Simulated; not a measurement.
BaHfO$_{3}$ (cubic perovskite)

```yaml
crystal:
  lattice:
    - [4.15753, 0.00000, 0.00000]
    - [0.00000, 4.15753, 0.00000]
    - [0.00000, 0.00000, 4.15753]
  atoms:
    - { symbol: Ba, position: [0.50000, 0.50000, 0.50000] }
    - { symbol: Hf, position: [0.00000, 0.00000, 0.00000] }
    - { symbol: O, position: [0.00000, 0.50000, 0.00000] }
    - { symbol: O, position: [0.50000, 0.00000, 0.00000] }
    - { symbol: O, position: [0.00000, 0.00000, 0.50000] }
```

The slice is a {210} plane (indices of the conventional cell) through the point (0.500, 0.000, 0.000) (fractional), spanned by u = [100] and v = [021] in vectors of this cell: u (4.16 Å) and v (9.30 Å, at 90° to u). It covers one period; positions are fractions (u, v).

Calculation: PBEsol (plane waves to 420 eV, PAW, scalar-relativistic). k mesh 8×8×8. These are valence fields of a PAW run, semicore shells included where kept as valence: close to a nucleus they are smooth pseudo fields. BaHfO3 is run without spin polarisation. BaHfO3 was relaxed with its symmetry unable to fall. Spin-orbit coupling is left out, though Hf is heavy. The relaxation of BaHfO3 began in P4mm and ended in this group.

Around which element is the density of the highest valence band (whole band, smooth part) largest on this plane?

O. Mean over a disc round each atom, of radius 0.45 times the shortest bond: O 0.125, Hf 0.006 e/Å³.

Around which element is the density of the lowest conduction band (whole band as if filled, smooth part) largest on this plane?

Hf. Mean over a disc round each atom, of radius 0.45 times the shortest bond: Hf 0.111, O 0.024 e/Å³.

Predict the map of the density of the lowest conduction band (whole band as if filled, smooth part) on the slice.


```
v \ u   0.00   0.15   0.31   0.46   0.62   0.77   0.92
-----  -----  -----  -----  -----  -----  -----  -----
0.96   0.059  0.011  0.089  0.076  0.173  0.025  0.032
0.86   0.005  0.016  0.037  0.033  0.039  0.027  0.008
0.75   0.005  0.011  0.006  0.004  0.004  0.009  0.008
0.64   0.014  0.024  0.017  0.010  0.013  0.022  0.019
0.54   0.003  0.004  0.009  0.052  0.034  0.004  0.004
0.43   0.004  0.007  0.007  0.021  0.012  0.007  0.005
0.32   0.015  0.028  0.016  0.008  0.011  0.023  0.022
0.21   0.006  0.011  0.008  0.007  0.007  0.011  0.009
0.11   0.005  0.017  0.075  0.088  0.102  0.039  0.007
0.00   0.021  0.004  0.001  0.002  0.002  0.001  0.015
```

Values: density of the lowest conduction band (whole band as if filled, smooth part) in e/Å³.
